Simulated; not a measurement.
Question: Na (dhcp (α-La type), P6_3/mmc) is relaxed with r²SCAN+D4 in a plane-wave PAW code. What lattice parameters of the conventional cell result?

Answer: a = 3.769 Å, c = 12.235 Å.

The workflow started from a Materials Project entry (that database holds measured and hypothetical structures alike); the Crystallography Open Database files this formula in space group No. 194, but the cells were not matched. It is not the phase usual at ambient conditions (space group No. 229). The cell was relaxed with r²SCAN+D4 under the symmetry of its start; its stability against distortions is not shown here. The pairwise dispersion correction was not fitted to metals. Axis ratios of metals converge slowly with the k-mesh, so a and c are less sure than the volume.

Potentials: the later of the program's two PAW sets.
